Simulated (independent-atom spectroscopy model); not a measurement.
# X-ray reflectivity of CdTe / Si

Simulated: specular X-ray reflectivity by Parratt recursion with Névot-Croce roughness and Henke factors; no beam divergence or background; θ is the grazing angle of incidence, not 2θ. Photon energy 8047.8 eV; layers from the top.

```
layer  density (g/cm³)  thickness (nm)  roughness of its top (nm)
 CdTe             5.52            3.18                       0.41
   Si             2.33       substrate                       0.42
```

| θ (°) | log₁₀ R |
| --- | --- |
| 0.1 | -0.03 |
| 0.15 | -0.06 |
| 0.2 | -0.10 |
| 0.25 | -0.66 |
| 0.3 | -1.00 |
| 0.35 | -1.23 |
| 0.4 | -1.41 |
| 0.45 | -1.56 |
| 0.5 | -1.71 |
| 0.55 | -1.85 |
| 0.6 | -1.98 |
| 0.65 | -2.11 |
| 0.7 | -2.24 |
| 0.75 | -2.37 |
| 0.8 | -2.51 |
| 0.85 | -2.64 |
| 0.9 | -2.79 |
| 0.95 | -2.93 |
| 1 | -3.09 |
| 1.05 | -3.25 |
| 1.1 | -3.42 |
| 1.15 | -3.61 |
| 1.2 | -3.80 |
| 1.25 | -4.01 |
| 1.3 | -4.23 |
| 1.35 | -4.44 |
| 1.4 | -4.62 |
| 1.45 | -4.73 |
| 1.5 | -4.76 |
| 1.55 | -4.73 |
| 1.6 | -4.69 |
| 1.65 | -4.64 |
| 1.7 | -4.61 |
| 1.75 | -4.59 |
| 1.8 | -4.59 |
| 1.85 | -4.60 |
| 1.9 | -4.62 |
| 1.95 | -4.65 |
| 2 | -4.70 |
| 2.05 | -4.75 |
| 2.1 | -4.81 |
| 2.15 | -4.89 |
| 2.2 | -4.97 |
| 2.25 | -5.06 |
| 2.3 | -5.16 |
| 2.35 | -5.28 |
| 2.4 | -5.40 |
| 2.45 | -5.54 |
| 2.5 | -5.69 |
| 2.55 | -5.85 |

The reflectivity stays below one half from 0.25° on. Away from its ends the grid shows 1 minimum deeper than 0.02 in log₁₀ R, and log₁₀ R is -5.9 at 2.55°.
